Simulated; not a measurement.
## Convex hull of Cd–Te

Level of theory: DFT PBE, scalar-relativistic, plane waves, PAW. Settings: cutoff 420 eV, Γ-centred meshes spaced at most about 0.3 Å⁻¹, and about 0.25 Å⁻¹ or finer for metals (2π included), Gaussian smearing. No spin polarisation.

Energies over the elements count from the elements' standard structures at the same level, with no fitted energy shifts.

All energies are static (0 K, no zero-point motion). Weakly bound directions are ill-defined at this level, which has no dispersion term (Cd2Te3 P-3m1). Spin–orbit coupling, which can matter for Te, is left out. Kohn–Sham gaps at this level usually fall short of measured ones. The missing spin–orbit coupling can work the other way here. The reference form of Te is held partly by dispersion forces, which this level lacks.

Database cells and invented structures were relaxed alike (other known phases may be missing); the table has the lowest at each composition. The lowest database cell of Cd (-0.006) lies slightly below the reference, and the hull starts from that value.

| phase | lowest structure | reached from | V (Å³/atom) | ΔE_f (eV/atom) | above hull (eV/atom) | gap on mesh (eV) |
| --- | --- | --- | --- | --- | --- | --- |
| Cd4Te | Im-3m (No. 229) | Hg4Pt type (Im-3m) | 33.7 | 0.305 | 0.494 | 0.00 |
| Cd3Te | R-3c (No. 167) | anti-AlF3 type (R-3c) | 27.8 | -0.032 | 0.204 | 0.00 |
| Cd2Te | P6/mmm (No. 191) | AlB2 type (P6/mmm) | 28.1 | 0.107 | 0.419 | 0.00 |
| CdTe | F-43m (No. 216) | a cell as deposited in COD | 36.2 | -0.464 | 0.000 | 0.59 |
| Cd2Te3 | P-3m1 (No. 164) | A-type sesquioxide type (P-3m1) | 29.8 | -0.107 | 0.265 | 0.00 |
| CdTe2 | R-3m (No. 166) | cadmium chloride type (R-3m) | 30.0 | -0.014 | 0.295 | 0.00 |
| CdTe3 | R-3c (No. 167) | AlF3 type (R-3c) | 30.1 | 0.098 | 0.330 | 0.00 |
| CdTe4 | P-43m (No. 215) | SnI4 type (P-43m) | 33.6 | 0.373 | 0.558 | 0.00 |

On the hull of the phases computed: CdTe.

Cd3Te in this cell would release 204 meV/atom by parting into 50.0 % Cd + 50.0 % CdTe (shares of atoms). Cd2Te3 in this cell would release 265 meV/atom by parting into 20.0 % Te + 80.0 % CdTe (shares of atoms). CdTe2 in this cell would release 295 meV/atom by parting into 33.3 % Te + 66.7 % CdTe (shares of atoms). Some structure types and database cells were kept out of the candidates from the start, so a known form may be missing.
